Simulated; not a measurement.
A run. Input:

Input:
```yaml
crystal:
  lattice:
    - [2.007342875, 1.1589399492, 13.1302346588]
    - [-2.007342875, 1.1589399492, 13.1302346588]
    - [0.0, -2.3178798985, 13.1302346588]
  atoms:
    - { symbol: Cd, position: [0.0, 0.0, 0.0] }
    - { symbol: Cd, position: [0.5, 0.5, 0.5] }
    - { symbol: Br, position: [0.206285985, 0.206285985, 0.206285985] }
    - { symbol: Br, position: [0.793714015, 0.793714015, 0.793714015] }
    - { symbol: Br, position: [0.6270422284, 0.6270422284, 0.6270422284] }
    - { symbol: Br, position: [0.3729577716, 0.3729577716, 0.3729577716] }
kpoints:
  mp_grid: { grid: [8, 8, 8] }
  band_path:
    path:
      - [[0.0, 0.0, 0.0], [0.5, 0.5, 0.5], [0.8281395284, 0.1718604716, 0.5]]  # Γ-T-H_2
      - [[0.5, -0.1718604716, 0.1718604716], [0.5, 0.0, 0.0], [0.0, 0.0, 0.0], [0.3359302358, -0.3359302358, 0.0]]  # H_0-L-Γ-S_0
      - [[0.6640697642, 0.0, 0.3359302358], [0.5, 0.0, 0.5], [0.0, 0.0, 0.0]]  # S_2-F-Γ
      - [VBM, CBM]
    npoints: 16
hamiltonian:
  xc: r2scan
  pseudopotentials: { kind: paw }
scf:
  n_extra_bands: 12
  convergence: { dr2_threshold: 0.0000000001 }
  occupations: { method: fixed }
checkpoint: { write: static.run }
output:
  forces: true
  stress: true
  eigenvalues: true
  cutoff_correction: 700 eV
  dos:
    e_range: [-15.0, 12.0]
    de: 0.05
    nscf_kmesh: { grid: [12, 12, 12] }
    projected: { site_lists: { cell: [Br, Cd] } }
```

Output (shortened):

```
basis.fft_grid_basis auto: the FFT boxes are laid along the combinations [[1, 0, -1], [0, 1, -1], [0, 0, 1]] of the cell's own vectors, 4.015, 4.015 and 13.333 …
Pseudopotential: Cd, paw, valence charge 20
Pseudopotential: Br, paw, valence charge 7
Functional definition: r2SCAN
Crystal: 6 atoms, lattice volume = 183.276 Å³
Basis set: ecut = 500 eV, 4733 PW (Γ), FFT grids on a1−a3, a2−a3, a3, exchange–correlation on 120×120×400 points (64 copies of the dense FFT grid, shifted against one another)
Bands: 46, of which v1, the nominal top of the filled ones, is band 34 counted from 1 (33 counted from 0)
Symmetry: 12 space group operations
Space group: R-3m (ITA 166), of the structure as read, at distance tolerance 5.7e-5 Å
k-points: 65 of 512
SCF iter   1: F=—  HF=-27714.176794 eV  |F-HF|=—  |Δ(HF+E_count)|=         —  Δρ=4.90e-3  dr2=5.72e-2  dr2_τ=3.97e-2  ethr=1.77e-3  ⟨swp⟩=5.5  Hψ=10043  notcnv=0  defer=650
preconditioner: auto → Resta (q_TF=auto, 2.313 Å⁻¹)
SCF iter   2: F=—  HF=-27714.192136 eV  |F-HF|=—  |Δ(HF+E_count)|=   1.53e-2  Δρ=2.56e-3  dr2=9.88e-3  dr2_τ=1.44e-3  ethr=8.41e-5  ⟨swp⟩=2.0  Hψ=4994  notcnv=0  defer=650
SCF iter   3: F=—  HF=-27714.194093 eV  |F-HF|=—  |Δ(HF+E_count)|=   1.96e-3  Δρ=6.17e-4  dr2=7.55e-4  dr2_τ=6.56e-5  ethr=1.45e-5  ⟨swp⟩=2.4  Hψ=4368  notcnv=0  defer=650
SCF iter   4: F=—  HF=-27714.194181 eV  |F-HF|=—  |Δ(HF+E_count)|=   8.85e-5  Δρ=1.43e-4  dr2=2.63e-5  dr2_τ=2.62e-6  ethr=1.11e-6  ⟨swp⟩=2.3  Hψ=4117  notcnv=0  defer=650
SCF iter   5: F=—  HF=-27714.194149 eV  |F-HF|=—  |Δ(HF+E_count)|=   3.22e-5  Δρ=4.61e-5  dr2=3.38e-6  dr2_τ=1.41e-7  ethr=3.86e-8  ⟨swp⟩=2.0  Hψ=4192  notcnv=0  defer=608
SCF iter   6: F=—  HF=-27714.194384 eV  |F-HF|=—  |Δ(HF+E_count)|=   2.35e-4  Δρ=9.12e-6  dr2=1.51e-7  dr2_τ=1.22e-8  ethr=4.97e-9  ⟨swp⟩=2.0  Hψ=3941  notcnv=0  defer=541
SCF iter   7: F=—  HF=-27714.194385 eV  |F-HF|=—  |Δ(HF+E_count)|=   9.22e-8  Δρ=1.61e-6  dr2=9.16e-9  dr2_τ=4.71e-10  ethr=2.22e-10  ⟨swp⟩=2.1  Hψ=4247  notcnv=0  defer=541
SCF iter   8: F=—  HF=-27714.194385 eV  |F-HF|=—  |Δ(HF+E_count)|=   8.44e-9  Δρ=4.75e-7  dr2=4.29e-10  dr2_τ=1.55e-11  ethr=1.35e-11  ⟨swp⟩=2.5  Hψ=4247  notcnv=0  defer=541
SCF iter   9: F=-27714.194385 eV  HF=-27714.194385 eV  |F-HF|=7.28e-12  |Δ(HF+E_count)|=  3.46e-10  Δρ=9.61e-8  dr2=2.25e-11  dr2_τ=1.35e-12  ethr=1.00e-12  ⟨swp⟩=14.4  Hψ=20169  notcnv=0
SCF 1 converged in 9 iterations: F = -27714.194385 eV  dr2 = 2.25e-11
NSCF: frozen V_eff on 32 k-points
NSCF: frozen V_eff on 32 k-points
NSCF: frozen V_eff on 32 k-points
NSCF: frozen V_eff on 32 k-points
NSCF: frozen V_eff on 28 k-points
NSCF: frozen V_eff on 9 k-points
NSCF: frozen V_eff on 13 k-points
NSCF: frozen V_eff on 13 k-points
NSCF: frozen V_eff on 8 k-points
NSCF: frozen V_eff on 7 k-points
NSCF: frozen V_eff on 10 k-points
NSCF: frozen V_eff on 4 k-points
NSCF: frozen V_eff on 10 k-points
NSCF: frozen V_eff on 5 k-points
NSCF: frozen V_eff on 132 k-points
NSCF: frozen V_eff on 189 k-points
SCF converged after 9 iterations
Free energy (F): -27714.194385 eV
Harris-Foulkes:  -27714.194385 eV  (|F-HF|=7.28e-12)
Internal energy: -27714.194385 eV  (E = F + TS)
E sigma→0 (E₀):  -27714.194385 eV
Estimated correction to a cutoff of 700 eV: -0.011890 eV
Fermi energy:    3.122626 eV
--- Per-component energies (eV) ---
  E_band       = -1245.444158
  E_kinetic    = 1545.309897
  E_local      = -10848.389635  (includes V_loc(G=0)·N_el)
  E_nonlocal   = 352.625037
  E_hartree    = 4882.756673
  E_xc         = -1337.704921
  E_vxc        = -946.121530  (∫ρ·V_xc dr)
  E_paw        = -17297.039998  (= ΣΔE_a)
  E_vpaw       = -1171.310238  (= ΣTr[D̂ρ^β])
  E_aug_tail   = 0.000012  (compensation charges beyond the density's cutoff)
  E_vtau       = 56.928868  (kinetic-family band-sum trace: ∫τ·v_τ [+ j·A + Jᵃ·Aᵃ] dr)
  E_ewald      = -5009.989132
  E_core_change = -1.762316  (= ΣΔE_core)
  E_smearing   =  0.000000  (= −TS)
  E_closure    = 0.000000  (closes the sum)
  Σ components = -27714.194385   (vs F -27714.194385, Δ=0.00e0)
  [band-id]    e_kinetic+e_local+e_nonlocal+2·e_hartree+e_vxc+e_vpaw+e_augmentation_tail+e_vtau = -1245.444244   (vs E_band -1245.444158, Δ=-8.68e-5)
--- Forces (eV/Å), atoms counted from 1 ---
  atom   1  Cd     0.00000000     0.00000000     0.00000000
  atom   2  Cd     0.00000000     0.00000000     0.00000000
  atom   3  Br     0.00000000     0.00000000    -0.00032962
  atom   4  Br     0.00000000     0.00000000     0.00032962
  atom   5  Br     0.00000000     0.00000000     0.00032833
  atom   6  Br     0.00000000     0.00000000    -0.00032833
  max |Σ_I F_I| component: 0.0 eV/Å
--- Stress (GPa, compression-positive) ---
       -0.004381       0.000000       0.000000
        0.000000      -0.004381       0.000000
        0.000000       0.000000      -0.003901
  P = ⅓ Tr σ = -0.0042 GPa (-0.042 kbar)
--- Band table (eV; the first three rows and the last of 65) ---
  k-point 0: bands = ["-100.3059", "-100.3025", "-60.4813", "-60.4813", "-60.4793", "-60.4777", "-60.4777", "-60.4759", "-10.9800", "-10.8902", "-10.5426", "-10.4348", "-4.0140", "-4.0140", "-4.0105", "-4.0105", "-3.8659", "-3.8505", "-3.7217", "-3.7217", …
  k-point 1: bands = ["-100.3059", "-100.3025", "-60.4813", "-60.4813", "-60.4793", "-60.4778", "-60.4778", "-60.4759", "-10.9185", "-10.8340", "-10.5269", "-10.4280", "-3.9941", "-3.9907", "-3.9825", "-3.9753", "-3.8398", "-3.8270", "-3.7307", "-3.7272", …
  k-point 2: bands = ["-100.3059", "-100.3024", "-60.4816", "-60.4813", "-60.4793", "-60.4781", "-60.4778", "-60.4759", "-10.7611", "-10.6933", "-10.4887", "-10.4144", "-3.9595", "-3.9561", "-3.9114", "-3.8952", "-3.7686", "-3.7609", "-3.7471", "-3.7423", …
  k-point 64: bands = ["-100.3059", "-100.3025", "-60.4813", "-60.4813", "-60.4793", "-60.4777", "-60.4777", "-60.4759", "-10.9421", "-10.9386", "-10.4854", "-10.4816", "-4.0139", "-4.0139", "-4.0105", "-4.0105", "-3.8598", "-3.8564", "-3.7217", "-3.7217", …
```

Cost: around 4 core-minutes (rough) on shared cores.

The first step of the workflow began from a Materials Project structure, measured or hypothetical; the Crystallography Open Database files this formula in space group No. 166, but the cells were not matched. Whether it is the stable phase at ambient conditions was not checked. Symmetry was held in the r²SCAN relaxation; whether a distortion lowers the energy is not shown. A crystal of weakly bound layers computed without a dispersion correction: the cell and the soft elastic constants depend strongly on that. Scalar-relativistic: spin–orbit coupling is off unless named, which matters more the heavier the elements.

Potentials: the later of the program's two PAW sets.

The program is a plane-wave DFT code.
